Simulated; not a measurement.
A geometry of BaF2 away from equilibrium: step 10 of the relaxation of a relaxed BaF2 cell with one F and one Ba atom exchanged in a cell of 6 atoms. Method: PBE (plane waves to 420 eV, PAW, scalar-relativistic). Γ-centred k-mesh 7×7×7 on the run's cell (coarser than for final values), Fermi–Dirac smearing 0.05 eV. The plane waves were selected for a different cell earlier on the path.

```xyz
6
Lattice="-0.1330 6.3491 6.3491 3.1081 0.0000 3.1081 3.1081 3.1081 0.0000" Properties=species:S:1:pos:R:3 pbc="T T T"
F     -0.6159     0.6159     0.6159
Ba     0.6524     2.4557     2.4557
F      2.0744     1.0337     1.0337
Ba     0.6626     5.5536     5.5536
F      4.1100     5.2142     5.2142
F      5.2163     7.2159     7.2159
```

Q: Give the Cartesian forces on all atoms (eV/Å).

A: 
```
atom     Fx     Fy     Fz
----  -----  -----  -----
F1    -0.48   0.48   0.48
Ba2    0.28  -0.28  -0.28
F3     0.47  -0.47  -0.47
Ba4   -0.35   0.35   0.35
F5    -0.07   0.07   0.07
F6     0.15  -0.15  -0.15
```

The path ends in R3m (No. 160). No spin polarisation in the result.

The run could not lose the symmetry of its start.

The runs began from a structure in Materials Project; this end point is another cell, not compared with measured phases.
